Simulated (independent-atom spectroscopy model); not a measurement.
DySb: electron backscattering and penetration

Material: DySb, density 8.105 g/cm³ (from a cell in the Crystallography Open Database). Monte Carlo simulation with 6000 electron tracks, free-atom Dirac elastic cross sections and the Joy-Luo stopping power; no straggling, secondaries or channelling.

Beam tilt 30° from the normal.

| beam (keV) | backscatter coefficient | mean exit energy / beam energy | depth holding 99 % of tracks (nm) | median deposition depth (nm) | radius holding 90 % of exits (nm) |
| --- | --- | --- | --- | --- | --- |
| 2 | 0.45 | 0.74 | 43 | 11 | 20 |
| 5 | 0.44 | 0.75 | 140 | 40 | 73 |
| 15 | 0.48 | 0.76 | 750 | 210 | 410 |

Run: 0.73 s of CPU time on 1 thread of Intel(R) Xeon(R) Processor @ 2.60GHz (shared host), peak memory 0.87 GiB.
